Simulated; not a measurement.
According to DFT-PBEsol with PAW potentials, SiC$_{2}$ in the tetragonal phase (P4_2/mmc; Si on 2e, C on 4i) relaxes to a = 3.156 Å, c = 6.870 Å. Si has 4 nearest neighbours from 1.89 Å (tetrahedral). Its formation energy from the elements is 431 meV/atom, with no fitted shifts.

Electronic character: metallic (no gap).

The bulk modulus is 162 GPa. The highest mode at Γ lies at 1499 cm⁻¹.

The start of the workflow was typed in or built on a structure type; neither database checked (COD, Materials Project) lists it. Its standing as an ambient phase is unchecked. The cell was relaxed with PBEsol under the symmetry of its start; of distortions, only those at the zone centre were tested. Its formation energy is positive at this level, so the cell may be metastable or incomplete. As this level gives no gap, phonon frequencies hold no LO–TO term and depend on the k-mesh and smearing (Fermi–Dirac, 0.1 eV here). The references are the lowest solids computed at this level, not always the standard phases.

Potentials: the earlier of the program's two PAW sets. The files were generated under PBE; for other functionals the program regenerates the frozen cores, and for LDA and PBEsol the local potential too.
